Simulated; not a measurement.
Input file for the program:

Input:
```yaml
crystal:
  lattice:
    - [1.880506584, -3.2580201394, 0.0]
    - [1.880506584, 3.2580201394, 0.0]
    - [0.0, 0.0, 6.2438085504]
  atoms:
    - { symbol: Ca, position: [0.8334207444, 0.1665792556, 0.25] }
    - { symbol: Ca, position: [0.1665792556, 0.8334207444, 0.75] }
kpoints:
  mp_grid: { grid: [13, 13, 7] }
  band_path:
    path:
      - [[0.0, 0.0, 0.0], [-0.5, 0.5, 0.0], [-0.3332879545, 0.6667120455, 0.0]]  # Γ-Y-C_0
      - [[0.3332879545, 0.3332879545, 0.0], [0.0, 0.0, 0.0], [0.0, 0.0, 0.5], [0.3332879545, 0.3332879545, 0.5]]  # Σ_0-Γ-Z-A_0
      - [[-0.3332879545, 0.6667120455, 0.5], [-0.5, 0.5, 0.5], [-0.5, 0.5, 0.0]]  # E_0-T-Y
      - [[0.0, 0.0, 0.0], [0.0, 0.5, 0.0], [0.0, 0.5, 0.5], [0.0, 0.0, 0.5], [-0.5, 0.5, 0.5]]  # Γ-S-R-Z-T
    npoints: 10
basis: { xc_grid: 2 }
hamiltonian:
  xc: lda
  pseudopotentials: { kind: paw }
scf:
  n_extra_bands: 8
  convergence: { dr2_threshold: 0.0000000001 }
  occupations: { method: gaussian, width: 0.1 }
checkpoint: { write: metal.run }
output:
  forces: true
  stress: true
  eigenvalues: true
  cutoff_correction: 700 eV
  dos:
    e_range: [-15.0, 12.0]
    de: 0.05
    nscf_kmesh: { grid: [19, 19, 10] }
    projected: { site_lists: { cell: [Ca] } }
```

Output (shortened):

```
Pseudopotential: Ca, paw, valence charge 10
Functional definition: SPW92
Crystal: 2 atoms, lattice volume = 76.508 Å³
Basis set: ecut = 420 eV, 1521 PW (Γ), exchange–correlation on 54×54×90 points (8 copies of the dense FFT grid, shifted against one another)
Bands: 18, of which v1, the nominal top of the filled ones, is band 10 counted from 1 (9 counted from 0)
Symmetry: 8 space group operations
Space group: Cmcm (ITA 63), of the structure as read, at distance tolerance 4.2e-5 Å
k-points: 196 of 1183
SCF iter   1: F=—  HF=-3545.207307 eV  |F-HF|=—  |Δ(HF+E_count)|=         —  Δρ=4.06e-3  dr2=7.76e-3  ethr=1.77e-3  ⟨swp⟩=7.4  Hψ=22740  notcnv=0
preconditioner: auto → Kerker (q_TF=auto, 2.182 Å⁻¹)
SCF iter   2: F=—  HF=-3545.206898 eV  |F-HF|=—  |Δ(HF+E_count)|=   4.08e-4  Δρ=2.26e-3  dr2=2.58e-3  ethr=3.88e-5  ⟨swp⟩=1.0  Hψ=5112  notcnv=0
SCF iter   3: F=—  HF=-3545.206883 eV  |F-HF|=—  |Δ(HF+E_count)|=   1.53e-5  Δρ=3.58e-4  dr2=1.61e-4  ethr=1.29e-5  ⟨swp⟩=2.2  Hψ=3737  notcnv=0
SCF iter   4: F=—  HF=-3545.206885 eV  |F-HF|=—  |Δ(HF+E_count)|=   1.39e-6  Δρ=9.37e-5  dr2=8.31e-6  ethr=8.03e-7  ⟨swp⟩=1.0  Hψ=3055  notcnv=0
SCF iter   5: F=—  HF=-3545.206883 eV  |F-HF|=—  |Δ(HF+E_count)|=   1.46e-6  Δρ=1.10e-5  dr2=9.30e-8  ethr=4.15e-8  ⟨swp⟩=2.0  Hψ=3340  notcnv=0
SCF iter   6: F=—  HF=-3545.206883 eV  |F-HF|=—  |Δ(HF+E_count)|=   1.59e-7  Δρ=2.68e-6  dr2=7.34e-9  ethr=4.65e-10  ⟨swp⟩=2.6  Hψ=4738  notcnv=0
SCF iter   7: F=—  HF=-3545.206883 eV  |F-HF|=—  |Δ(HF+E_count)|=   1.59e-9  Δρ=6.15e-7  dr2=3.11e-10  ethr=3.67e-11  ⟨swp⟩=2.0  Hψ=3453  notcnv=0
SCF iter   8: F=-3545.206883 eV  HF=-3545.206883 eV  |F-HF|=2.18e-11  |Δ(HF+E_count)|=  6.28e-11  Δρ=2.13e-7  dr2=3.42e-11  ethr=1.00e-12  ⟨swp⟩=7.8  Hψ=15501  notcnv=0
SCF 1 converged in 8 iterations: F = -3545.206883 eV  dr2 = 3.42e-11
NSCF: frozen V_eff on 114 k-points
NSCF: frozen V_eff on 600 k-points
SCF converged after 8 iterations
Free energy (F): -3545.206883 eV
Harris-Foulkes:  -3545.206883 eV  (|F-HF|=2.18e-11)
Internal energy: -3545.196769 eV  (E = F + TS)
E sigma→0 (E₀):  -3545.201826 eV
Entropy (-TS):   -0.010114 eV (-5.057 meV/atom)
Estimated correction to a cutoff of 700 eV: -0.000377 eV
Fermi energy:    5.502999 eV
--- Per-component energies (eV) ---
  E_band       = -334.031683
  E_kinetic    = 551.837040
  E_local      = -1643.247914  (includes V_loc(G=0)·N_el)
  E_nonlocal   = 134.542691
  E_hartree    = 545.801568
  E_xc         = -268.041173
  E_vxc        = -336.864210  (∫ρ·V_xc dr)
  E_paw        = -1632.410150  (= ΣΔE_a)
  E_vpaw       = -131.902573  (= ΣTr[D̂ρ^β])
  E_aug_tail   = -0.000010  (compensation charges beyond the density's cutoff)
  E_ewald      = -1234.245154
  E_core_change = 0.566332  (= ΣΔE_core)
  E_smearing   = -0.010114  (= −TS)
  E_closure    =  0.000000  (closes the sum)
  Σ components = -3545.206883   (vs F -3545.206883, Δ=0.00e0)
  [band-id]    e_kinetic+e_local+e_nonlocal+2·e_hartree+e_vxc+e_vpaw+e_augmentation_tail = -334.031838   (vs E_band -334.031683, Δ=-1.56e-4)
--- Forces (eV/Å), atoms counted from 1 ---
  atom   1  Ca     0.00000000     0.00012967     0.00000000
  atom   2  Ca     0.00000000    -0.00012967     0.00000000
  max |Σ_I F_I| component: 6.94e-18 eV/Å
--- Stress (GPa, compression-positive) ---
        0.001357       0.000000       0.000000
        0.000000      -0.001290       0.000000
        0.000000       0.000000      -0.000137
  P = ⅓ Tr σ =  0.0000 GPa ( 0.000 kbar)
--- Band table (eV; the first three rows and the last of 196) ---
  k-point 0: bands = ["-35.9844", "-35.9633", "-17.3136", "-17.1513", "-17.1512", "-17.1261", "-17.1260", "-17.1174", "1.2484", "4.3022", "5.3541", "7.6936", "7.7842", "7.7871", "8.1081", "8.1095", "8.5954", "8.5978"]
  k-point 1: bands = ["-35.9834", "-35.9643", "-17.3041", "-17.1501", "-17.1500", "-17.1273", "-17.1273", "-17.1273", "1.3414", "3.9349", "5.6483", "7.6073", "7.7601", "7.7628", "8.0589", "8.0602", "8.6889", "8.6914"]
  k-point 2: bands = ["-35.9805", "-35.9673", "-17.2773", "-17.1550", "-17.1466", "-17.1465", "-17.1308", "-17.1308", "1.6152", "3.2817", "6.1238", "7.3649", "7.7311", "7.7335", "7.9444", "7.9458", "8.9120", "8.9143"]
  k-point 195: bands = ["-35.9587", "-35.9571", "-17.3240", "-17.3164", "-17.1817", "-17.1794", "-17.1723", "-17.1656", "4.5124", "4.7214", "5.7041", "5.8008", "6.8191", "7.0035", "8.2810", "8.6728", "9.6187", "9.7267"]
```

Cost: about 50 core-seconds (a rough figure) on shared cores.

Space group P6_3/mmc (hcp (Mg type)). The first step of the workflow began from a Materials Project structure, measured or hypothetical; the Crystallography Open Database files this formula in space group No. 194, but the cells were not matched. It is not the phase usual at ambient conditions (space group No. 225). The LDA relaxation kept the symmetry of its start; its stability against distortions is not shown here. Point labels and valley counts follow the cell and symmetry of the run, lower than the named group.

Potentials: the later of the program's two PAW sets.

The program is a plane-wave DFT code.
